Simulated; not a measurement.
SiGe$_{3}$:
```
CELL_PARAMETERS angstrom
      3.96655     0.00000     0.00000
      0.00000     3.96655     0.00000
      0.00000     0.00000     5.59420
ATOMIC_POSITIONS crystal
  Si 0.00000 0.00000 0.00000
  Ge 0.50000 0.00000 0.24409
  Ge 0.50000 0.50000 0.50000
  Ge 0.00000 0.50000 0.75591
```

This is the PBEsol-relaxed structure.

Q: All from PBEsol in a plane-wave PAW code, unless another level is named. Predict the Born charges (a third of the trace).

A: Si -0.01, Ge -0.08 to +0.17 e.

Q: What about the electronic dielectric constant ε∞ (DFPT)?

A: 17.7 (xx = yy), 17.5 (zz).

Space group P-4m2. The start of the workflow was typed in or built on a structure type; neither database checked (COD, Materials Project) lists it. Whether it is the stable phase at ambient conditions was not checked. The PBEsol relaxation kept the symmetry of its start; of distortions, only those at the zone centre were tested. Scalar-relativistic: spin–orbit coupling is off unless named, which matters more the heavier the elements.

Potentials: the earlier of the program's two PAW sets. The files were generated under PBE; for other functionals the program regenerates the frozen cores, and for LDA and PBEsol the local potential too.
